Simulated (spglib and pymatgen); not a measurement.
```
TiO2
1.0
    6.15358    -1.88347     0.00000
    6.15358     1.88347     0.00000
   -1.92833     0.00000     6.32896
Ti O
4 8
Cartesian
  8.52254   0.00000   4.53306
  1.85628   0.00000   1.79591
 -0.14003   0.00000   4.49610
 10.51885   0.00000   1.83287
  0.00468   0.00000   2.34159
 10.37414   0.00000   3.98737
  6.49027   0.00000   4.47205
  3.88856   0.00000   1.85692
  1.62543   0.00000   0.02981
  8.75339   0.00000   6.29915
  8.39424   0.00000   2.19931
  1.98458   0.00000   4.12965
```

Q: Compute the reciprocal basis b1, b2, b3 (a_i·b_j = 2π δ_ij).

A: rows in 1/Å:
```
 0.5105  -1.6680   0.1556
 0.5105   1.6680   0.1556
 0.0000   0.0000   0.9928
```

Zone volume 1.691 Å⁻³.

Q: Reduce the Γ-centred 12×12×7 Monkhorst–Pack mesh by symmetry and time reversal: how many points are left?

A: 277 of 1008.

Coordinates from mp-554278 of the Materials Project (computed, not measured). Worked out with spglib and pymatgen to 0.01 Å.
